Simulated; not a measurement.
TiAl (L1₀ or tetragonal B2, P4/mmm) at seven volumes, plane-wave PAW PBEsol, shape and atoms relaxed at each. One row is withheld.

```tsv
V (Å³/atom)	P (GPa)
14.351	13.64
14.824	8.41
15.298	3.89
15.771	0.00
16.244	-3.36
16.717	-6.26
17.190	?
```

Task: Fit the shown pressures and predict the withheld one.

Result: Third-order Birch–Murnaghan: P = (3/2)B₀(x^(7/2) − x^(5/2))[1 + (3/4)(B′ − 4)(x − 1)] with x = (V₀/V)^(2/3). Least squares on the six rows gives V₀ = 15.771 Å³/atom, B₀ = 120.4 GPa, B′ = 3.88. At V = 17.190, x = 0.9442 and P = -8.78 GPa. The run itself gave -8.77 GPa.

Symmetry was held in the PBEsol relaxation. No spin polarisation was allowed.

Potentials: the earlier of the program's two PAW sets. The files were generated under PBE; for other functionals the program regenerates the frozen cores, and for LDA and PBEsol the local potential too.
